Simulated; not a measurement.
Relaxation of a generated trial cell of NiSb in the AFLOW prototype AB_hP8_186_ab_ab (B5, as in SiC); 8 atoms in the cell, which starts as P6₃mc (No. 186), hP8; a = b = 3.6330 Å, c = 11.8935 Å, α = β = 90.00°, γ = 120.00°. All values below come from PBE (plane waves to 420 eV, PAW, scalar-relativistic). Γ-centred k-mesh 10×10×3 on the run's cell (coarser than for final values), Fermi–Dirac smearing 0.05 eV. This is the first round of the run. Spin-polarised start, with parallel moments on Ni.

The optimiser's lines from the output (shortened; P is positive under compression):

```
relax step   1: F+E_penalty+E_count = -49289.63119489 eV  Δ(F+E_penalty+E_count) = +0.000e0 eV  max|allowed force component| = 1.544e-1 eV/Å  Δτ_max = 0.0000 Å  P = +48.948 GPa  Ω = 135.946 Å³  (18 SCF iters, dr2 threshold 1.00e-7 eV, accepted)
relax step   2: F+E_penalty+E_count = -49293.83122609 eV  Δ(F+E_penalty+E_count) = -4.200e0 eV  max|allowed force component| = 5.949e-2 eV/Å  Δτ_max = 0.0046 Å  P = +19.315 GPa  Ω = 156.671 Å³  (12 SCF iters, dr2 threshold 8.00e-7 eV, accepted)
relax step   3: F+E_penalty+E_count = -49295.10872834 eV  Δ(F+E_penalty+E_count) = -1.278e0 eV  max|allowed force component| = 5.833e-2 eV/Å  Δτ_max = 0.0109 Å  P = +5.329 GPa  Ω = 173.887 Å³  (12 SCF iters, dr2 threshold 8.00e-7 eV, accepted)
relax step   4: F+E_penalty+E_count = -49295.26536726 eV  Δ(F+E_penalty+E_count) = -1.566e-1 eV  max|allowed force component| = 6.306e-2 eV/Å  Δτ_max = 0.0176 Å  P = +0.565 GPa  Ω = 181.551 Å³  (11 SCF iters, dr2 threshold 8.00e-7 eV, accepted)
relax step   5: F+E_penalty+E_count = -49295.28249795 eV  Δ(F+E_penalty+E_count) = -1.713e-2 eV  max|allowed force component| = 8.270e-2 eV/Å  Δτ_max = 0.0231 Å  P = -0.389 GPa  Ω = 182.476 Å³  (9 SCF iters, dr2 threshold 8.00e-7 eV, accepted)
relax step   6: F+E_penalty+E_count = -49295.34016309 eV  Δ(F+E_penalty+E_count) = -5.767e-2 eV  max|allowed force component| = 2.314e-1 eV/Å  Δτ_max = 0.0638 Å  P = -1.971 GPa  Ω = 181.610 Å³  (13 SCF iters, dr2 threshold 8.00e-7 eV, accepted)
relax step   7: F+E_penalty+E_count = -49295.42764062 eV  Δ(F+E_penalty+E_count) = -8.748e-2 eV  max|allowed force component| = 4.107e-1 eV/Å  Δτ_max = 0.0713 Å  P = -2.144 GPa  Ω = 177.276 Å³  (11 SCF iters, dr2 threshold 8.00e-7 eV, accepted)
relax step   8: F+E_penalty+E_count = -49295.63647441 eV  Δ(F+E_penalty+E_count) = -2.088e-1 eV  max|allowed force component| = 3.558e-1 eV/Å  Δτ_max = 0.1692 Å  P = -3.272 GPa  Ω = 171.028 Å³  (13 SCF iters, dr2 threshold 8.00e-7 eV, accepted)
relax step   9: F+E_penalty+E_count = -49295.75514219 eV  Δ(F+E_penalty+E_count) = -1.187e-1 eV  max|allowed force component| = 8.251e-1 eV/Å  Δτ_max = 0.1176 Å  P = -2.324 GPa  Ω = 164.674 Å³  (13 SCF iters, dr2 threshold 8.00e-7 eV, accepted)
relax step  10: F+E_penalty+E_count = -49296.16105334 eV  Δ(F+E_penalty+E_count) = -4.059e-1 eV  max|allowed force component| = 1.134e0 eV/Å  Δτ_max = 0.1932 Å  P = +2.707 GPa  Ω = 156.174 Å³  (13 SCF iters, dr2 threshold 8.00e-7 eV, accepted)
relax step  11: F+E_penalty+E_count = -49296.41237684 eV  Δ(F+E_penalty+E_count) = -2.513e-1 eV  max|allowed force component| = 9.977e-1 eV/Å  Δτ_max = 0.1945 Å  P = +3.434 GPa  Ω = 151.327 Å³  (13 SCF iters, dr2 threshold 8.00e-7 eV, accepted)
relax step  12: F+E_penalty+E_count = -49296.68818777 eV  Δ(F+E_penalty+E_count) = -2.758e-1 eV  max|allowed force component| = 5.097e-1 eV/Å  Δτ_max = 0.1934 Å  P = +0.861 GPa  Ω = 152.915 Å³  (12 SCF iters, dr2 threshold 8.00e-7 eV, accepted)
relax step  13: F+E_penalty+E_count = -49296.88447679 eV  Δ(F+E_penalty+E_count) = -1.963e-1 eV  max|allowed force component| = 4.498e-1 eV/Å  Δτ_max = 0.1932 Å  P = +2.029 GPa  Ω = 149.452 Å³  (12 SCF iters, dr2 threshold 8.00e-7 eV, accepted)
relax step  14: F+E_penalty+E_count = -49297.05234726 eV  Δ(F+E_penalty+E_count) = -1.679e-1 eV  max|allowed force component| = 2.438e-1 eV/Å  Δτ_max = 0.2000 Å  P = +0.560 GPa  Ω = 152.034 Å³  (14 SCF iters, dr2 threshold 8.00e-7 eV, accepted)
relax step  15: F+E_penalty+E_count = -49297.11192312 eV  Δ(F+E_penalty+E_count) = -5.958e-2 eV  max|allowed force component| = 2.123e-1 eV/Å  Δτ_max = 0.1695 Å  P = +0.063 GPa  Ω = 154.398 Å³  (12 SCF iters, dr2 threshold 8.00e-7 eV, accepted)
relax step  16: F+E_penalty+E_count = -49297.12691930 eV  Δ(F+E_penalty+E_count) = -1.500e-2 eV  max|allowed force component| = 9.911e-2 eV/Å  Δτ_max = 0.0726 Å  P = -0.549 GPa  Ω = 155.254 Å³  (12 SCF iters, dr2 threshold 8.00e-7 eV, accepted)
relax step  17: F+E_penalty+E_count = -49297.13178511 eV  Δ(F+E_penalty+E_count) = -4.866e-3 eV  max|allowed force component| = 8.609e-2 eV/Å  Δτ_max = 0.0572 Å  P = +0.242 GPa  Ω = 154.662 Å³  (10 SCF iters, dr2 threshold 8.00e-7 eV, accepted)
relax step  18: F+E_penalty+E_count = -49297.13332055 eV  Δ(F+E_penalty+E_count) = -1.535e-3 eV  max|allowed force component| = 1.677e-2 eV/Å  Δτ_max = 0.0154 Å  P = +0.079 GPa  Ω = 154.815 Å³  (9 SCF iters, dr2 threshold 4.63e-7 eV, accepted)
relax step  19: F+E_penalty+E_count = -49297.13331274 eV  Δ(F+E_penalty+E_count) = +7.812e-6 eV  max|allowed force component| = 7.388e-4 eV/Å  Δτ_max = 0.0013 Å  P = -0.015 GPa  Ω = 154.924 Å³  (9 SCF iters, dr2 threshold 2.08e-8 eV, accepted)
relax step  20: F+E_penalty+E_count = -49297.26635234 eV  Δ(F+E_penalty+E_count) = -1.330e-1 eV  max|allowed force component| = 2.670e-3 eV/Å  Δτ_max = 0.0000 Å  P = +1.598 GPa  Ω = 154.924 Å³  stress off target by 2.34e0 GPa  SCF on the basis re-selected at this cell (its energy is not comparable with the rows above)  (19 SCF iters)
relax step  21: F+E_penalty+E_count = -49297.28704564 eV  Δ(F+E_penalty+E_count) = -2.069e-2 eV  max|allowed force component| = 1.258e-2 eV/Å  Δτ_max = 0.0063 Å  P = +0.382 GPa  Ω = 156.555 Å³  (10 SCF iters, dr2 threshold 8.00e-7 eV, accepted)
relax step  22: F+E_penalty+E_count = -49297.28837047 eV  Δ(F+E_penalty+E_count) = -1.325e-3 eV  max|allowed force component| = 1.444e-2 eV/Å  Δτ_max = 0.0211 Å  P = -0.099 GPa  Ω = 157.416 Å³  (9 SCF iters, dr2 threshold 8.00e-7 eV, accepted)
relax step  23: F+E_penalty+E_count = -49297.28880348 eV  Δ(F+E_penalty+E_count) = -4.330e-4 eV  max|allowed force component| = 5.550e-3 eV/Å  Δτ_max = 0.0183 Å  P = -0.028 GPa  Ω = 157.159 Å³  (10 SCF iters, dr2 threshold 3.98e-8 eV, accepted)
relax step  24: F+E_penalty+E_count = -49297.28884099 eV  Δ(F+E_penalty+E_count) = -3.751e-5 eV  max|allowed force component| = 5.814e-4 eV/Å  Δτ_max = 0.0031 Å  P = +0.001 GPa  Ω = 157.131 Å³  (10 SCF iters, dr2 threshold 3.22e-9 eV, accepted)
relax step  25: F+E_penalty+E_count = -49297.28956931 eV  Δ(F+E_penalty+E_count) = -7.283e-4 eV  max|allowed force component| = 6.520e-4 eV/Å  Δτ_max = 0.0000 Å  P = -0.013 GPa  Ω = 157.131 Å³  stress off target by 1.52e-2 GPa  SCF on the basis re-selected at this cell (its energy is not comparable with the rows above)  (12 SCF iters)
```

From the first to the last row the energy changes by -0.96 eV/atom and the volume by +15.6 %. The last row is marked as not comparable with the walk above it, whose basis was carried along; it does compare with step 1, since both stand on a basis selected at the nominal cutoff for their own cell.

Energy and pressure jump between steps 19 and 20 at one geometry, where the plane-wave basis was selected anew. While the cell walks, the set of plane waves is carried along, so its effective cutoff drifts with the strain; re-selecting it at 420 eV moved the energy by -0.017 eV/atom and the pressure by 1.6 GPa. Only step 1 and rows on a re-selected basis compare with each other.

Later rounds, restarted from the end of this one on a renewed k-mesh, logged 7 more steps and released under 0.01 eV/atom more. The final structure after all rounds: P6₃mc (No. 186), hP8; a = 4.1956 Å, b = 4.1956 Å, c = 10.3089 Å, α = 90.00°, β = 90.00°, γ = 120.00°. Between re-selections the logged energies stand on a plane-wave basis carried along with the cell. No spin polarisation in the result: the starting moments vanished. A magnetic state may lie lower.

The run could not lose the symmetry of its start, so the end can be a saddle point.

The relaxed structure here is a generated cell of NiSb: the first start was made by placing the elements on the sites of a structure type, and the end was not matched to a known phase here, so it may be hypothetical.
